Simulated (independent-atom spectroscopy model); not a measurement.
# X-ray reflectivity of La₂O₃ / Nb₂O₅ / ZnO / MgO / InP

Calculated: specular X-ray reflectivity by Parratt recursion with Névot-Croce roughness and Henke factors; no beam divergence or background; θ is the grazing angle of incidence, not 2θ. Photon energy 6930.3 eV; layers from the top.

| layer | density (g/cm³) | thickness (nm) | roughness of its top (nm) |
| --- | --- | --- | --- |
| La₂O₃ | 5.97 | 2.6 | 0.43 |
| Nb₂O₅ | 4.21 | 33.6 | 0.85 |
| ZnO | 5.56 | 6.08 | 0.76 |
| MgO | 3.53 | 41.8 | 0.95 |
| InP | 4.81 | substrate | 0.2 |

```tsv
θ (°)	log₁₀ R
0.06	-0.02
0.07	-0.03
0.08	-0.03
0.09	-0.03
0.1	-0.04
0.11	-0.04
0.12	-0.05
0.13	-0.05
0.14	-0.06
0.15	-0.06
0.16	-0.07
0.17	-0.07
0.18	-0.08
0.19	-0.08
0.2	-0.09
0.21	-0.09
0.22	-0.10
0.23	-0.11
0.24	-0.11
0.25	-0.12
0.26	-0.13
0.27	-0.14
0.28	-0.16
0.29	-0.17
0.3	-0.19
0.31	-0.22
0.32	-0.26
0.33	-0.34
0.34	-0.56
0.35	-0.77
0.36	-0.80
0.37	-0.69
0.38	-0.74
0.39	-1.13
0.4	-1.68
0.41	-1.39
0.42	-1.29
0.43	-1.16
0.44	-1.02
0.45	-1.03
0.46	-1.23
0.47	-1.67
0.48	-2.17
0.49	-1.99
0.5	-1.83
0.51	-1.70
0.52	-1.50
0.53	-1.36
0.54	-1.36
0.55	-1.49
```

The reflectivity stays below one half from 0.33° on. Away from its ends the grid shows 3 minima deeper than 0.02 in log₁₀ R, and log₁₀ R is -1.5 at 0.55°.
